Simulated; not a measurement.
hypothetical NbAs (CsCl type)

```yaml
crystal:
  lattice:
    - [3.21784, 0.00000, 0.00000]
    - [0.00000, 3.21784, 0.00000]
    - [0.00000, 0.00000, 3.21784]
  atoms:
    - { symbol: Nb, position: [0.00000, 0.00000, 0.00000] }
    - { symbol: As, position: [0.50000, 0.50000, 0.50000] }
```

All values below come from PBE (plane waves to 420 eV, PAW, scalar-relativistic). Harmonic phonons by density-functional perturbation theory on a 14×14×14 k mesh, in cm⁻¹ and rounded to 5; i marks imaginary ones, q is in fractions of the reciprocal vectors of the cell shown, and the three acoustic modes at Γ are left out. NbAs is run without spin polarisation. NbAs was placed on the CsCl prototype; in this space group it isn't among the measured cells at hand, so it is a hypothetical phase, unless it forms under other conditions. NbAs was relaxed with its symmetry unable to fall.

Question: Does any mode at Γ, X = (0.5, 0.0, 0.0), M = (0.5, 0.5, 0.0), R = (0.5, 0.5, 0.5) come out imaginary?

Answer: No imaginary mode at these points (lowest 95 cm⁻¹ at M = (0.5, 0.5, 0.0)); other wave vectors were not tested.

Question: List the wavenumbers at Γ, X = (0.5, 0.0, 0.0), M = (0.5, 0.5, 0.0), R = (0.5, 0.5, 0.5), with degeneracies.

Answer: 
```
q                              wavenumbers (cm⁻¹)
-------------------  ----------------------------
Γ                                        165 (×3)
X = (0.5, 0.0, 0.0)  105 (×2), 150 (×2), 185, 195
M = (0.5, 0.5, 0.0)   95, 120 (×2), 160 (×2), 165
R = (0.5, 0.5, 0.5)            105 (×3), 200 (×3)
```
